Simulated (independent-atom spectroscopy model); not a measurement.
Angle-resolved photoemission from 0.8 nm ZrO₂ on SiO₂

Simulated: angle-resolved photoelectron peak ratio of a uniform film on a substrate, with effective attenuation lengths from TPP-2M inelastic mean free paths (nominal band gaps) corrected for elastic scattering by the single-scattering albedo, Dirac-Hartree-Slater cross sections, magic-angle geometry in the dipole approximation. Angles are from the surface normal. Film ZrO₂ (5.53 g/cm³) on SiO₂ (2.2 g/cm³), photon energy 1486.7 eV, peaks Zr 3p3/2 (film) and Si 2s (substrate).

Attenuation lengths: 1.86 nm for the film peak in the film, 2.10 nm for the substrate peak in the film and 3.46 nm in the substrate.

The ratio is R = R∞·[1 − exp(−d/(L_f cos θ))]/exp(−d/(L_s cos θ)), with L_f and L_s the first two lengths and R∞ = 3.541 the ratio of the bulk signals, which holds the third.

| emission angle (°) | film/substrate ratio |
| --- | --- |
| 0 | 1.81 |
| 10 | 1.85 |
| 20 | 1.95 |
| 30 | 2.15 |
| 40 | 2.50 |
| 45 | 2.77 |
| 50 | 3.13 |
| 55 | 3.63 |
